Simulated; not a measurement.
Input:

Input:
```yaml
crystal:
  lattice:
    - [0.0, 2.1555143401, 2.1555143401]
    - [2.1555143401, 0.0, 2.1555143401]
    - [2.1555143401, 2.1555143401, 0.0]
  atoms:
    - { symbol: Re, position: [0.0, 0.0, 0.0] }
    - { symbol: C, position: [0.5, 0.5, 0.5] }
kpoints:
  mp_grid: { grid: [12, 12, 12] }
  band_path:
    path:
      - [[0.0, 0.0, 0.0], [0.5, 0.0, 0.5], [0.625, 0.25, 0.625]]  # Γ-X-U
      - [[0.375, 0.375, 0.75], [0.0, 0.0, 0.0], [0.5, 0.5, 0.5], [0.5, 0.25, 0.75], [0.5, 0.0, 0.5]]  # K-Γ-L-W-X
    npoints: 12
basis: { xc_grid: 2 }
hamiltonian:
  xc: pbesol
  pseudopotentials: { paw: { folder: ./paw }, kind: paw_fr }
magnetization: { noncollinear: true, spin_orbit: true }
scf:
  n_extra_bands: 13
  convergence: { dr2_threshold: 0.0000000001 }
  occupations: { method: gaussian, width: 0.05 }
output: { eigenvalues: true }
```

Output (shortened):

```
Pseudopotential: Re, paw, valence charge 15
Pseudopotential: C, paw, valence charge 4
Functional definition: PBEsol
non-collinear run that drives no moment, with spin-orbit …
Crystal: 2 atoms, lattice volume = 20.030 Å³
Basis set: ecut = 420 eV, 387 PW (Γ), exchange–correlation on 48×48×48 points (8 copies of the dense FFT grid, shifted against one another)
Bands: 32, of which v1, the nominal top of the filled ones, is band 19 counted from 1 (18 counted from 0)
Symmetry: 48 space group operations + 48 with time reversal
k-points: 72 of 1728
Projection manifold: j_resolved (fully-relativistic pseudo-atomic orbitals)
SCF iter   1: F=—  HF=-11010.461142 eV  |F-HF|=—  |Δ(HF+E_count)|=         —  Δρ=1.12e-1  dr2=3.41e0  dr2_m=0.00e0 (ungated)  ethr=3.10e-3  |M|=0.00e0 ∫|m|=0.00e0 μB  |m|>n=0.0e0 m-floor=0.0e0 τ_xc=0.0e0  β_m=0.30  ⟨swp⟩=6.1  Hψ=5473  notcnv=0  defer=42
preconditioner: auto → none
SCF iter   2: F=—  HF=-11009.885272 eV  |F-HF|=—  |Δ(HF+E_count)|=   5.76e-1  Δρ=5.55e-2  dr2=7.90e-1  dr2_m=0.00e0 (ungated)  ethr=3.10e-3  |M|=0.00e0 ∫|m|=0.00e0 μB  |m|>n=0.0e0 m-floor=0.0e0 τ_xc=0.0e0  β_m=0.44  ⟨swp⟩=2.1  Hψ=1740  notcnv=0  defer=418
SCF iter   3: F=—  HF=-11009.706660 eV  |F-HF|=—  |Δ(HF+E_count)|=   1.79e-1  Δρ=1.22e-2  dr2=1.09e-2  dr2_m=0.00e0 (ungated)  ethr=3.10e-3  |M|=0.00e0 ∫|m|=0.00e0 μB  |m|>n=0.0e0 m-floor=0.0e0 τ_xc=0.0e0  β_m=0.65  ⟨swp⟩=2.3  Hψ=1557  notcnv=0  defer=418
SCF iter   4: F=—  HF=-11009.704603 eV  |F-HF|=—  |Δ(HF+E_count)|=   2.06e-3  Δρ=1.68e-3  dr2=2.97e-4  dr2_m=0.00e0 (ungated)  ethr=5.73e-5  |M|=0.00e0 ∫|m|=0.00e0 μB  |m|>n=0.0e0 m-floor=0.0e0 τ_xc=0.0e0  β_m=0.60  ⟨swp⟩=1.5  Hψ=1404  notcnv=0  defer=402
SCF iter   5: F=—  HF=-11009.704543 eV  |F-HF|=—  |Δ(HF+E_count)|=   5.94e-5  Δρ=3.68e-4  dr2=1.69e-5  dr2_m=0.00e0 (ungated)  ethr=1.56e-6  |M|=0.00e0 ∫|m|=0.00e0 μB  |m|>n=0.0e0 m-floor=0.0e0 τ_xc=0.0e0  β_m=0.80  ⟨swp⟩=2.2  Hψ=1390  notcnv=0  defer=402
SCF iter   6: F=—  HF=-11009.704540 eV  |F-HF|=—  |Δ(HF+E_count)|=   3.23e-6  Δρ=3.35e-5  dr2=7.81e-8  dr2_m=0.00e0 (ungated)  ethr=8.88e-8  |M|=0.00e0 ∫|m|=0.00e0 μB  |m|>n=0.0e0 m-floor=0.0e0 τ_xc=0.0e0  β_m=0.85  ⟨swp⟩=2.1  Hψ=1218  notcnv=0  defer=402
SCF iter   7: F=—  HF=-11009.704539 eV  |F-HF|=—  |Δ(HF+E_count)|=   1.13e-6  Δρ=1.80e-6  dr2=7.06e-10  dr2_m=0.00e0 (ungated)  ethr=4.11e-10  |M|=0.00e0 ∫|m|=0.00e0 μB  |m|>n=0.0e0 m-floor=0.0e0 τ_xc=0.0e0  β_m=0.90  ⟨swp⟩=2.1  Hψ=1430  notcnv=0  defer=402
SCF iter   8: F=-11009.704539 eV  HF=-11009.704539 eV  |F-HF|=0.00e0  |Δ(HF+E_count)|=  6.18e-11  Δρ=2.59e-7  dr2=1.28e-11  dr2_m=0.00e0 (ungated)  ethr=1.00e-12  |M|=0.00e0 ∫|m|=0.00e0 μB  |m|>n=0.0e0 m-floor=0.0e0 τ_xc=0.0e0  ⟨swp⟩=8.0  Hψ=4260  notcnv=0
SCF 1 converged in 8 iterations: F = -11009.704539 eV  dr2 = 1.28e-11
NSCF: frozen V_eff on 74 k-points
SCF converged after 8 iterations
Magnetization: |M| = 0.0000 μB,  M = (+0.0000, +0.0000, +0.0000) μB
Absolute magnetization: 0.0000 μB (∫|m|)
  site 0: m = (+0.0000, +0.0000, +0.0000) μB, |m| = 0.0000 μB  (R = 0.89 Å)
  site 1: m = (+0.0000, +0.0000, +0.0000) μB, |m| = 0.0000 μB  (R = 0.89 Å)
Free energy (F): -11009.704539 eV
Harris-Foulkes:  -11009.704539 eV  (|F-HF|=0.00e0)
Internal energy: -11009.702650 eV  (E = F + TS)
E sigma→0 (E₀):  -11009.703594 eV
Entropy (-TS):   -0.001889 eV (-0.945 meV/atom)
Fermi energy:    22.827139 eV
--- Per-component energies (eV) ---
  E_band       = -61.510191
  E_kinetic    = 597.224906
  E_local      = -858.982412  (includes V_loc(G=0)·N_el)
  E_nonlocal   = 112.882749
  E_hartree    = 294.388653
  E_xc         = -395.308407
  E_vxc        = -341.347383  (∫ρ·V_xc dr)
  E_paw        = -8696.399694  (= ΣΔE_a)
  E_vpaw       = -160.065485  (= ΣTr[D̂ρ^β])
  E_aug_tail   = 0.000037  (compensation charges beyond the density's cutoff)
  E_ewald      = -2063.767954
  E_core_change = 0.259471  (= ΣΔE_core)
  E_smearing   = -0.001889  (= −TS)
  E_closure    =  0.000000  (closes the sum)
  Σ components = -11009.704539   (vs F -11009.704539, Δ=0.00e0)
  [band-id]    e_kinetic+e_local+e_nonlocal+2·e_hartree+e_vxc+e_vpaw+e_augmentation_tail = -61.510282   (vs E_band -61.510191, Δ=-9.08e-5)
--- Band table (eV; the first three rows and the last of 72) ---
  k-point 0: bands = ["-58.2235", "-58.2235", "-28.0798", "-28.0798", "-17.0315", "-17.0315", "-17.0315", "-17.0315", "6.5358", "6.5358", "19.0763", "19.0763", "19.0763", "19.0763", "19.6369", "19.6369", "21.0562", "21.0562", "21.0562", "21.0562", "21.5590", …
  k-point 1: bands = ["-58.2214", "-58.2214", "-28.0873", "-28.0873", "-17.0642", "-17.0642", "-17.0363", "-17.0363", "6.7342", "6.7342", "18.6857", "18.6857", "18.8726", "18.8726", "19.4199", "19.4199", "19.9593", "19.9593", "20.2424", "20.2424", "21.9088", …
  k-point 2: bands = ["-58.2156", "-58.2156", "-28.1078", "-28.1078", "-17.1523", "-17.1523", "-17.0495", "-17.0495", "7.3070", "7.3070", "17.5517", "17.5517", "17.9543", "17.9543", "18.2617", "18.2617", "20.1956", "20.1956", "20.3361", "20.3361", "22.1843", …
  k-point 71: bands = ["-58.1814", "-58.1814", "-28.2276", "-28.2276", "-17.4481", "-17.4481", "-17.3315", "-17.3315", "9.8306", "9.8306", "15.9818", "15.9818", "15.9947", "15.9947", "16.5129", "16.5129", "22.7653", "22.7653", "22.7929", "22.7929", "24.0920", …
```

Cost: around 15 core-seconds (rough) on shared cores.

Space group Fm-3m (rock salt). The start of the workflow was typed in or built on a structure type; neither database checked (COD, Materials Project) lists it. Its standing as an ambient phase is unchecked. The cell was relaxed with PBEsol under the symmetry of its start. At this level the phase is mechanically unstable. No spin polarisation was allowed. Its formation energy is positive at this level, so the cell may be metastable or incomplete.

Potentials: the earlier of the program's two PAW sets. The files were generated under PBE; for other functionals the program regenerates the frozen cores, and for LDA and PBEsol the local potential too.

The program is a plane-wave DFT code.
